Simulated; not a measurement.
BeMo2 (cubic Laves (MgCu2 type)), relaxed with PBEsol (plane waves, PAW): a = b = c = 7.1686 Å, α = β = γ = 90.00°.

- ΔH_f (eV/atom) = 0.84
- B₀ by P(V) fit (GPa) = 175
- K_Hill (GPa) = 176
- G_Hill (GPa) = 35.2
- Θ_D (K) = 299

Question: The same phase is relaxed and computed with r²SCAN in the same code. What are the cell and these values now?

Answer: a = b = c = 7.212 Å, α = β = γ = 90.00°.

- ΔH_f (eV/atom) = 0.86
- B₀ by P(V) fit (GPa) = 170
- K_Hill (GPa) = 171
- G_Hill (GPa) = 26.7
- Θ_D (K) = 262

Constructed cells (a structure type filled with these elements, in neither database checked): BeMo2, cubic Laves (MgCu2 type). All cells were relaxed under the symmetry of their starts (and spin orders); stability against distortions was not tested throughout. Rows with no word on spin ran without spin polarisation. Scalar-relativistic: spin–orbit coupling is off unless named, which matters more the heavier the elements.

Potentials: the earlier of the program's two PAW sets. The files were generated under PBE; for other functionals the program regenerates the frozen cores, and for LDA and PBEsol the local potential too.

The program is a plane-wave DFT code.

Formation energies count from the lowest solids of the elements computed at the same level, not from gases.
